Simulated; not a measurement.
BaTiO$_{3}$: ideal shear of a crystal plane

Level of theory: DFT LDA, scalar-relativistic, plane waves, PAW. The runs took a 420 eV cutoff, a Γ-centred 7×7×3 mesh and Gaussian smearing (0.05 eV). Spin–orbit coupling is left out, which matters for the heavy elements here. No spin polarisation. Energies are free energies at this smearing, counted from the undisturbed cell; pressure is positive in compression.

Zero of the scan (relaxed at this level; it needn't be the usual structure):

```
CELL_PARAMETERS angstrom
2.78792 -1.60960 -2.28050
0.00000 3.21921 -2.28050
8.36375 4.82881 6.84150
ATOMIC_POSITIONS crystal
Ba 0.99948 0.99948 0.75082
Ba 0.99948 0.99948 0.08416
Ba 0.99948 0.99948 0.41749
Ti 0.49066 0.49066 0.92043
Ti 0.49066 0.49066 0.25376
Ti 0.49066 0.49066 0.58710
O 0.50897 0.01323 0.91433
O 0.50897 0.01323 0.24766
O 0.50897 0.01323 0.58099
O 0.01323 0.50897 0.91433
O 0.01323 0.50897 0.24766
O 0.01323 0.50897 0.58099
O 0.50897 0.50897 0.07957
O 0.50897 0.50897 0.41291
O 0.50897 0.50897 0.74624
```

The cut lies on the cell's a–b face, a (1 0 1) plane (indices in the standard cell, whose axes needn't be the Cartesian ones shown) of area 15.56 Å², between layers 1.88 Å apart. Vector c is tilted by f times 1·a + 0·b (length 3.945 Å) with the atoms' Cartesian places fixed: one unrelaxed fault a cell. The traction is dγ/du, the slope of γ against the slip u in Å.

| f | γ (mJ/m²) | traction (GPa) |
| --- | --- | --- |
| 0.0000 | 0 | 0.0 |
| 0.1000 | 484 | 24.6 |
| 0.2000 | 1926 | 47.6 |
| 0.3000 | 4098 | 59.6 |
| 0.4000 | 6297 | 46.3 |
| 0.5000 | 7309 | 1.5 |
| 0.6000 | 6402 | -44.6 |
| 0.7000 | 4195 | -61.1 |
| 0.8000 | 1956 | -49.0 |
| 0.9000 | 485 | -24.8 |

Q: Read off the first barrier and the stress needed to climb it, and compare with Frenkel's sinusoid.

A: The first sampled maximum lies at f = 0.500, a slip of 1.97 Å, with γ ≈ 7309 mJ/m², which stands in for the unstable fault energy γ_us, and the steepest sampled slope before it is 59.6 GPa. A sinusoid γ = γ_us sin²(πu/λ) with its maximum there has λ = 3.95 Å and a largest slope πγ_us/λ = 58.2 GPa (1 mJ/m² per Å = 0.01 GPa). The stand-in is too high: the stress and forces give a traction of 4.9 GPa across the line at this point, so it is no saddle, and slip that bends off the line crosses lower.

Q: Is there a metastable fault on this line?

A: Apart from points where γ returns to about zero, no local minimum shows among the samples, so at this sampling the line offers no fault for a dislocation to split on; a fault can still lie off the line.

The cut is rigid; relaxing the faces lowers these energies and usually the stresses.

The gap closes along the scan, which can put kinks into the curve.

Cost: 10 runs of about 13 core-minutes in all, on Intel Xeon Platinum 8488C (Sapphire Rapids) (shared hosts).